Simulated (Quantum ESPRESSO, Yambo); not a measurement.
Quasiparticle gap of Cs2Se

```
CELL_PARAMETERS angstrom
      2.93046     1.69190     4.77527
     -2.93046     1.69190     4.77527
      0.00000    -3.38380     4.77527
ATOMIC_POSITIONS crystal
  Se 0.00000 0.00000 0.00000
  Cs 0.74969 0.74969 0.74969
  Cs 0.25031 0.25031 0.25031
```

Cell and atoms were relaxed with PBEsol from Materials Project entry mp-1011695, within its symmetry.

Starting point: PBE (stringent potentials; pw.x of Quantum ESPRESSO, ONCV potentials, without SOC). G0W0 in Yambo: 2×2×2 Γ-centred k mesh, bands 10 to 646 and a 15 Ry block in the screening, 646 bands in G with the Bruneval-Gonze terminator, plasmon pole fitted at 27.2 eV.

| Quantity | Value |
|---|---|
| PBE gap along the band path | 1.91 eV |
| PBE gap between the mesh's edge points (F → Γ) | 1.91 eV |
| G0W0 gap between the same points | 3.13 eV |
| PBE smallest direct gap on the mesh (at Γ) | 2.53 eV |
| G0W0 direct gap at that point | 3.80 eV |

```tsv
k point	band	E PBE (eV)	E QP (eV)	shift (eV)	Z
Γ	VB	-0.62	-1.86	-1.24	0.80
Γ	CB	1.91	1.94	0.03	0.85
L	VB	-0.29	-1.50	-1.21	0.80
L	CB	3.46	3.49	0.03	0.84
F	VB	0.00	-1.19	-1.19	0.80
F	CB	2.64	2.71	0.07	0.85
Z	VB	-0.29	-1.50	-1.21	0.80
Z	CB	3.46	3.49	0.04	0.84
```

Energies count from the PBE valence-band maximum.

Nearest settings tried, and what they do to the gap: 333 bands in G: +0 meV; 333 bands in W, 333 bands in G: -37 meV; 9 Ry block (423 vectors against 947): -51 meV. Not varied: mesh. So the settings aren't converged at that level. The k mesh is coarse.

Spin-orbit splittings are left out.

The structure is a Materials Project entry; no match was found in the copy of COD used, and its stability was not checked.
